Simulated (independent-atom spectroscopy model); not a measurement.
X-ray reflectivity of GaN / In / AlN / Al₂O₃

Calculated: specular X-ray reflectivity by Parratt recursion with Névot-Croce roughness and Henke factors; no beam divergence or background; θ is the grazing angle of incidence, not 2θ. Photon energy 8047.8 eV; layers from the top.

```
layer  density (g/cm³)  thickness (nm)  roughness of its top (nm)
  GaN             5.42            26.8                       0.68
   In             6.62            8.44                       0.65
  AlN             2.88            2.78                       0.54
Al₂O₃             3.95       substrate                       0.56
```

```csv
θ (°),log₁₀ R
0.08,-0.01
0.11,-0.01
0.14,-0.01
0.17,-0.01
0.2,-0.02
0.23,-0.02
0.26,-0.03
0.29,-0.05
0.32,-0.16
0.35,-1.02
0.38,-0.65
0.41,-2.38
0.44,-1.18
0.47,-1.23
0.5,-2.44
0.53,-1.93
0.56,-1.75
0.59,-2.42
0.62,-2.50
0.65,-2.10
0.68,-2.50
0.71,-3.59
0.74,-2.38
0.77,-2.32
0.8,-2.95
0.83,-3.60
0.86,-2.65
0.89,-2.66
0.92,-3.35
0.95,-3.97
0.98,-3.11
1.01,-3.18
1.04,-4.01
1.07,-3.83
1.1,-3.40
1.13,-3.63
1.16,-5.00
1.19,-3.90
1.22,-3.57
1.25,-3.79
1.28,-4.97
1.31,-4.40
1.34,-3.91
1.37,-4.02
1.4,-4.69
1.43,-5.20
1.46,-4.46
1.49,-4.43
1.52,-4.83
1.55,-5.26
```

The reflectivity stays below one half from 0.35° on. Away from its ends the grid shows 11 minima deeper than 0.02 in log₁₀ R, and log₁₀ R is -5.3 at 1.55°. Above the critical angle this step would barely resolve the fastest fringes.
